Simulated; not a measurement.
What DFT gives for Ge2CN2

```xyz
10
Lattice="4.5948 2.8374 0.0000 4.5948 -2.8374 0.0000 0.0000 0.0000 -5.0387" Properties=species:S:1:pos:R:3 pbc="T T T"
Ge    1.5990    0.8115   -3.2600
Ge    7.5906   -0.8115   -0.7407
Ge    7.5906    0.8115   -3.2600
Ge    1.5990   -0.8115   -0.7407
N     1.8471    0.8058   -1.5267
N     7.3424   -0.8058   -4.0461
N     7.3424    0.8058   -1.5267
N     1.8471   -0.8058   -4.0461
C     4.5948   -1.3052   -3.8798
C     4.5948    1.3052   -1.3604
```

Single point with PBEsol, no spin polarisation. Cutoff 420 eV, PAW datasets, 7×7×6 Γ-centred k mesh, fermi-dirac filling (width 0.1 eV).

Is the cell too large or too small?

The pressure is 14.7 GPa (compression positive), so with the atoms held at these fractions the cell would first expand; the forces are large, so a full relaxation may end otherwise. The principal stresses 7.5, 17.1, 19.5 GPa differ, so its shape would change too.

What is the formation energy?

1.01 eV an atom against the elements' usual phases (free molecules for gases, crystals otherwise, with no correction for O₂ or N₂), so at this geometry it isn't bound against them. Relaxing would lower it.

What happens at the Fermi level?

It is a metal, with about 5.8 states/eV a cell as the mean within 0.25 eV of the Fermi level, mostly C p (63 %) and N p (26 %).

What do density and ELF say about some of the short contacts?

Ge–N at 1.75 Å: least valence density 1.15 e/Å³ and ELF 0.56 there. Ge–C at 1.86 Å: least valence density 1.00 e/Å³ and ELF 0.66 there. Both are smooth PAW fields, read partly inside the augmentation spheres.

Origin: a known structure type with other elements, at an estimated volume, so it need not be a known compound. Caveats: many states at the Fermi level without spin polarisation, so a magnetic state may lie lower; atoms or cell far from equilibrium.

The run behind this (10 atoms in its input) took 3.1 min on one thread (processor not recorded). The program was a development build.
